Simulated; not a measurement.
TiPbO$_{3}$:
```yaml
crystal:
  lattice:
    - [3.96657, 0.00000, 0.00000]
    - [0.00000, 3.96657, 0.00000]
    - [0.00000, 0.00000, 3.96657]
  atoms:
    - { symbol: Ti, position: [0.50000, 0.50000, 0.50000] }
    - { symbol: Pb, position: [0.00000, 0.00000, 0.00000] }
    - { symbol: O, position: [0.50000, 0.00000, 0.50000] }
    - { symbol: O, position: [0.00000, 0.50000, 0.50000] }
    - { symbol: O, position: [0.50000, 0.50000, 0.00000] }
```

Relaxed with PBE.

Q: Which orbitals make up the states near the band edges in PBE (plane waves, PAW)?

A: Top 1 eV of the valence band: O 2p 89 %, Pb 6s 7 %. Bottom 1 eV of the conduction band: Ti 3d 86 %, O 2p 10 %. Projections are on Löwdin-orthogonalised atomic valence shells; empty p or d shells of many metals are not among them.

Q: Tabulate the density of states.

A: States/eV per cell of 5 atoms, in 0.25 eV bins, energy from the valence-band maximum.

```tsv
E (eV)	total	O 2p	Ti 3d	Pb 6p
-7.83	0.00	0.00	0.00	0.00
-7.58	0.83	0.22	0.08	0.01
-7.33	3.42	0.84	0.21	0.05
-7.08	2.28	0.53	0.10	0.04
-6.83	0.82	0.17	0.03	0.01
-6.58	0.40	0.07	0.01	0.01
-6.33	0.19	0.03	0.00	0.00
-6.08	0.05	0.01	0.00	0.00
-5.83	0.00	0.00	0.00	0.00
-5.58	0.00	0.00	0.00	0.00
-5.33	0.02	0.01	0.00	0.00
-5.08	0.33	0.20	0.06	0.07
-4.83	0.66	0.42	0.11	0.11
-4.58	3.45	2.39	0.61	0.19
-4.33	4.33	2.95	0.92	0.22
-4.08	4.33	2.94	0.91	0.30
-3.83	4.70	3.42	0.67	0.41
-3.58	4.73	3.53	0.58	0.39
-3.33	4.99	3.80	0.53	0.35
-3.08	2.82	2.10	0.37	0.18
-2.83	2.96	2.31	0.35	0.11
-2.58	4.06	3.18	0.46	0.15
-2.33	2.84	2.16	0.37	0.10
-2.08	2.81	2.09	0.35	0.10
-1.83	3.16	2.48	0.34	0.10
-1.58	3.52	2.95	0.28	0.09
-1.33	5.04	4.37	0.28	0.11
-1.08	7.90	7.05	0.25	0.13
-0.83	3.60	3.15	0.10	0.05
-0.58	4.05	3.64	0.05	0.04
-0.33	1.61	1.48	0.01	0.01
-0.08	0.09	0.07	0.00	0.00
0.17	0.00	0.00	0.00	0.00
0.42	0.00	0.00	0.00	0.00
0.67	0.00	0.00	0.00	0.00
0.92	0.00	0.00	0.00	0.00
1.17	0.00	0.00	0.00	0.00
1.42	0.00	0.00	0.00	0.00
1.67	0.29	0.01	0.28	0.00
1.92	1.27	0.07	1.19	0.01
2.17	1.62	0.16	1.41	0.03
2.42	2.04	0.25	1.69	0.07
2.67	2.78	0.38	2.16	0.18
2.92	3.47	0.55	2.60	0.25
3.17	7.31	1.30	5.29	0.59
3.42	3.76	0.60	2.69	0.39
3.67	2.26	0.35	1.35	0.44
3.92	1.58	0.14	0.82	0.40
4.17	2.20	0.21	0.99	0.68
4.42	2.49	0.30	0.94	0.93
4.67	2.75	0.41	1.19	0.83
4.92	2.08	0.39	0.89	0.61
5.17	2.21	0.45	0.49	1.11
5.42	3.95	0.79	0.84	2.05
5.67	3.91	0.79	0.80	2.09
5.92	3.30	0.67	0.61	1.87
6.17	4.54	0.91	0.77	2.69
6.42	4.42	0.91	0.80	2.55
```

Space group Pm-3m (cubic perovskite). This is a known high-temperature phase of the composition, computed here at zero pressure and temperature. The PBE relaxation kept the symmetry of its start; its stability against distortions is not shown here. No spin polarisation was allowed. Spin–orbit coupling is left out wherever it is not named.

Potentials: the earlier of the program's two PAW sets.
